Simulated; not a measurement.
hypothetical BeS (space group P6_422)

```xyz
6
Lattice="3.4519 0.0000 0.0000 -1.7260 2.9895 0.0000 0.0000 0.0000 7.8117" Properties=species:S:1:pos:R:3 pbc="T T T"
Be    -0.8630     1.4947     2.6039
Be     0.8630     1.4947     5.2078
Be     1.7260     0.0000     0.0000
S     -0.8630     1.4947     6.5097
S      0.8630     1.4947     1.3019
S      1.7260     0.0000     3.9058
```

Equation-of-state scan: isotropic scaling of the cell above, V₀ being its volume. Symmetry pins the atoms to their sites.

Level of theory: PBE (plane waves to 420 eV, PAW, scalar-relativistic). k mesh 11×11×5 (Γ-centred), Fermi-Dirac smearing 0.05 eV. E stands for the smeared free energy. Compression counts positive. With the shape held, the modulus is that of even scaling; a crystal free to change shape is softer. BeS was placed on the given prototype; in this space group it isn't among the measured cells at hand, so it is a hypothetical phase, unless it forms under other conditions; the measured ambient cells at hand have space group No. 216. BeS was relaxed with its symmetry unable to fall. The relaxation of BeS began in P3_121 and ended in this group. The zero of ΔE is the relaxed starting cell.

The scan covers V/V₀ from 0.840 to 1.160 in 9 points.

**Question.** What is the fitted pressure derivative B₀′?

**Answer.** 3.8.

**Question.** What bulk modulus at fixed cell shape B₀ follows from a third-order Birch-Murnaghan fit?

**Answer.** 99.7 GPa.

(A scan under strain: stresses follow from slopes of the energy per volume, elastic moduli from its curvatures.)
